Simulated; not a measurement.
Values for one crystal, relaxed and computed with plane-wave PAW PBEsol; other levels are named.

| Quantity | Result |
|---|---|
| Volume per atom | 15.01 Å³ |
| Electronic character | metallic (no gap) |
| Pressure derivative B′ | 4.8 |
| Density of states at the Fermi level | 1.1 states/eV per atom (mean over ±0.08 eV) |
| Formation energy from the elements (no fitted shifts) | -0.13 eV/atom |
| Bulk modulus (Birch–Murnaghan fit) | 343 GPa |

Problem. Which compound is it?
A) IrW, Cmcm (W on 4c, Ir on 4c)
B) AlCo, Cmcm (Al on 4c, Co on 4c)
C) TaW, Cmcm (Ta on 4c, W on 4c)
D) CoW, Cmcm (W on 4c, Co on 4c)

Solution. A, IrW, Cmcm (W on 4c, Ir on 4c)

The start of the workflow was typed in or built on a structure type; neither database checked (COD, Materials Project) lists it. COD files the formula under space group No. 51. Its standing as an ambient phase is unchecked. The PBEsol relaxation kept the symmetry of its start; its stability against distortions is not shown here. No spin polarisation was allowed. The references are the lowest solids computed at this level, not always the standard phases. Spin–orbit coupling is left out wherever it is not named.

Potentials: the earlier of the program's two PAW sets. The files were generated under PBE; for other functionals the program regenerates the frozen cores, and for LDA and PBEsol the local potential too.
